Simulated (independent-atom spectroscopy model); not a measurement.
## X-ray reflectivity of B₄C / WO₃ / C / InP

Simulated: specular X-ray reflectivity by Parratt recursion with Névot-Croce roughness and Henke factors; no beam divergence or background; θ is the grazing angle of incidence, not 2θ. Photon energy 10000 eV; layers from the top.

```
layer  density (g/cm³)  thickness (nm)  roughness of its top (nm)
  B₄C              2.2            13.7                       0.43
  WO₃             7.01            43.5                       0.82
    C             2.15            35.4                       0.51
  InP             4.81       substrate                       0.64
```

```
θ (°)  log₁₀ R
 0.06     0.00
 0.07     0.00
 0.08     0.00
 0.09     0.00
  0.1     0.00
 0.11     0.00
 0.12     0.00
 0.13     0.00
 0.14     0.00
 0.15     0.00
 0.16    -0.01
 0.17    -0.01
 0.18    -0.01
 0.19    -0.02
  0.2    -0.02
 0.21    -0.04
 0.22    -0.06
 0.23    -0.10
 0.24    -0.13
 0.25    -0.16
 0.26    -0.21
 0.27    -0.31
 0.28    -0.66
 0.29    -0.66
  0.3    -0.63
 0.31    -1.27
 0.32    -1.15
 0.33    -0.96
 0.34    -1.21
 0.35    -1.43
 0.36    -1.85
 0.37    -2.24
 0.38    -1.52
 0.39    -1.46
  0.4    -1.85
 0.41    -2.80
 0.42    -3.20
 0.43    -2.99
 0.44    -3.09
 0.45    -2.61
 0.46    -2.09
 0.47    -1.92
 0.48    -2.16
 0.49    -3.51
  0.5    -2.58
 0.51    -2.12
 0.52    -2.15
 0.53    -2.28
 0.54    -2.26
 0.55    -2.45
 0.56    -3.45
 0.57    -2.73
 0.58    -2.23
 0.59    -2.22
  0.6    -2.60
 0.61    -3.47
 0.62    -3.70
 0.63    -3.86
 0.64    -3.72
 0.65    -3.11
```

The reflectivity stays below one half from 0.27° on. Away from its ends the grid shows 8 minima deeper than 0.02 in log₁₀ R, and log₁₀ R is -3.1 at 0.65°. Above the critical angle this step would barely resolve the fastest fringes.
